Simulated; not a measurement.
The cell whose phonons are given is a generated cell of Be: the first start was made by placing the elements on the sites of a structure type, and the end was not matched to a known phase here, so it may be hypothetical. Known forms of Be include space group No. 194.

Phonons of a relaxed structure of Be by density-functional perturbation theory (low response-accuracy setting, no LO–TO term) at Γ and zone-boundary points with q components 0 or ½ of the primitive reciprocal vectors. These are PBE (plane waves to 420 eV, PAW, scalar-relativistic) values and carry that method's errors. Γ-centred k-mesh 26×26×26, Fermi–Dirac smearing 0.05 eV. The values are rounded to 5 cm⁻¹; in metals and narrow-gap cells they move by 10 % and more with mesh and smearing.

```
CELL_PARAMETERS angstrom
      0.00000     1.57913     1.57913
      1.57913     0.00000     1.57913
      1.57913     1.57913     0.00000
ATOMIC_POSITIONS crystal
  Be 0.50000 0.50000 0.50000
```

Space group Fm-3m (No. 225), fcc (Cu type).

| q | wavenumbers (cm⁻¹; i marks imaginary) |
|---|---|
| Γ | 0 (×3) |
| L (½, 0, 0) | 445 (×2), 625 |
| X (½, ½, 0) | 575 (×2), 595 |

**Question.** What do these wavenumbers say about the structure?

**Answer.** No instability shows at these points (nothing beyond 15i cm⁻¹, the threshold used here). Other wavevectors were not sampled, so this does not prove stability.

No spin polarisation in the result.
